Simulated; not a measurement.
YNi$_{2}$:
Space group Fd-3m, origin choice 1 (No. 227); a = 7.1217 Å, b = 7.1217 Å, c = 7.1217 Å, α = 90.00°, β = 90.00°, γ = 90.00°

| atom | site | symmetry | x | y | z |
|---|---|---|---|---|---|
| Ni | 16d | .-3m | 0.6250 | 0.6250 | 0.6250 |
| Y | 8a | -43m | 0.0000 | 0.0000 | 0.0000 |
(The calculation used a cell of 6 atoms; values per cell refer to that cell.)

Relaxed with r²SCAN.

**Question.** Tabulate the valence density and the electron localisation function along the shortest Y–Y contact (3.08 Å), r²SCAN in a plane-wave PAW code.

**Answer.** 

```tsv
distance from Y (Å)	density (e/Å³)	ELF
0.31	3.71	0.68
0.46	3.50	0.83
0.62	2.60	0.87
0.77	1.56	0.83
0.93	0.79	0.67
1.08	0.37	0.32
1.23	0.19	0.10
1.39	0.13	0.05
1.54	0.11	0.04
1.70	0.13	0.05
1.85	0.19	0.10
2.00	0.37	0.32
2.16	0.79	0.67
2.31	1.56	0.83
2.47	2.60	0.87
2.62	3.50	0.83
2.78	3.71	0.68
```

The density is the valence pseudo-density with augmentation charge, so density and ELF within about 1 Å of a nucleus are not all-electron values.

The workflow started from an entry of the Crystallography Open Database (COD). Its standing as an ambient phase is unchecked. The r²SCAN relaxation kept the symmetry of its start; its stability against distortions is not shown here. The workflow began spin-polarised and lost its moments.

Potentials: the later of the program's two PAW sets.
